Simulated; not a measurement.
Ge2H:
```
Ge2H
1.0
    4.06645     0.00000     0.00000
   -2.03323     3.52165     0.00000
    0.00000     0.00000    41.00000
Ge H
4 2
Direct
  0.66667   0.33333   0.45067
  0.00000   0.00000   0.46987
  0.00000   0.00000   0.53013
  0.33333   0.66667   0.54933
  0.66667   0.33333   0.41268
  0.33333   0.66667   0.58732
```
Free-standing layer in the xy plane with vacuum along z and no interaction between images.

Relaxed with PBE.

Tabulate the total density of states from PBE in a plane-wave PAW code.

States/eV per cell of 6 atoms, means over 0.25 eV bins, energy of the bin centre from the valence-band maximum.

```csv
E (eV),total
-7.85,1.05
-7.60,0.86
-7.35,0.88
-7.10,2.34
-6.85,2.88
-6.60,0.97
-6.35,0.67
-6.10,0.61
-5.85,0.57
-5.60,0.57
-5.35,0.62
-5.10,0.80
-4.85,0.71
-4.60,0.00
-4.35,0.00
-4.10,1.95
-3.85,3.80
-3.60,1.34
-3.35,4.12
-3.10,3.15
-2.85,2.37
-2.60,2.22
-2.35,2.48
-2.10,4.21
-1.85,4.50
-1.60,3.68
-1.35,2.42
-1.10,1.46
-0.85,0.98
-0.60,0.59
-0.35,0.43
-0.10,0.31
0.15,0.00
0.40,0.00
0.65,0.01
0.90,0.08
1.15,0.13
1.40,0.36
1.65,2.19
1.90,2.48
2.15,2.52
2.40,1.96
2.65,3.22
2.90,3.80
3.15,4.66
3.40,3.32
3.65,1.65
3.90,2.11
4.15,5.61
4.40,3.49
```

Space group P-3m1 (diamond (111) sheet of 2 bilayers). The layer was typed in or built on a layer type; whether it exists free-standing was not checked. Symmetry was held in the PBE relaxation; its stability against distortions is not shown here. Scalar-relativistic: spin–orbit coupling is off unless named, which matters more the heavier the elements.

Potentials: the later of the program's two PAW sets.
